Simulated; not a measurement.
MoP:
```xyz
2
Lattice="2.9743 0.0000 0.0000 0.0000 2.9743 0.0000 0.0000 0.0000 2.9743" Properties=species:S:1:pos:R:3 pbc="T T T"
Mo     0.0000     0.0000     0.0000
P      1.4872     1.4872     1.4872
```

Relaxed with PBEsol. Special points in fractions of this cell's reciprocal vectors: Γ (0.000, 0.000, 0.000); X (0.000, 0.500, 0.000); M (0.500, 0.500, 0.000); R (0.500, 0.500, 0.500).

### Question
List the band energies nearest the Fermi level at these points for DFT-PBEsol with PAW potentials.

### Answer
In eV from the Fermi level; about four levels below and three above (degenerate sets whole), none deeper than 8.9 eV; points with the same levels are listed once.

```json
[
 {"k": "Γ", "below": "-4.09 -4.09", "above": "0.39 0.39 0.39"},
 {"k": "X", "below": "-8.34 -2.92 -2.92 -2.83", "above": "1.67 3.14 4.92"},
 {"k": "M", "below": "-4.92 -4.92 -3.40 -0.94 -0.94", "above": "2.29 2.63 3.24"},
 {"k": "R", "below": "-7.83 -7.32 -7.32 -7.32", "above": "3.39 3.39 3.59 3.59 3.59"}
]
```

Space group Pm-3m (CsCl type). The cell is a constructed one: a structure type filled with these elements; neither database checked (COD, Materials Project) lists it. COD files the formula under space group No. 187, so this cell is another polymorph or a model. Its standing as an ambient phase is unchecked. The cell was relaxed with PBEsol under the symmetry of its start; of distortions, only those at the zone centre were tested. The run is not spin-polarised. Spin–orbit coupling is left out wherever it is not named.

Potentials: the earlier of the program's two PAW sets. The files were generated under PBE; for other functionals the program regenerates the frozen cores, and for LDA and PBEsol the local potential too.
